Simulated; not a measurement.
Given:

K2S (anti-fluorite)

```yaml
crystal:
  lattice:
    - [0.00000, 3.70316, 3.70316]
    - [3.70316, 0.00000, 3.70316]
    - [3.70316, 3.70316, 0.00000]
  atoms:
    - { symbol: K, position: [0.75000, 0.75000, 0.75000] }
    - { symbol: K, position: [0.25000, 0.25000, 0.25000] }
    - { symbol: S, position: [0.00000, 0.00000, 0.00000] }
```

The volume is varied about the relaxed value V₀ at fixed cell shape. Symmetry pins the atoms to their sites.

Level of theory: r2SCAN (plane waves to 500 eV, PAW, scalar-relativistic). k mesh 8×8×8 (Γ-centred), Fermi-Dirac smearing 0.05 eV. The energy includes the smearing's −TS. Compression counts positive. K2S was relaxed with its symmetry unable to fall. ΔE is measured from the relaxed starting cell.

The scan covers V/V₀ from 0.900 to 1.100 in 11 points.

Problem. What bulk modulus B₀ follows from a third-order Birch-Murnaghan fit?

Solution. 20.2 GPa.

Problem. What is the fitted pressure derivative B₀′?

Solution. 4.4.

(A scan under strain: stresses follow from slopes of the energy per volume, elastic moduli from its curvatures.)
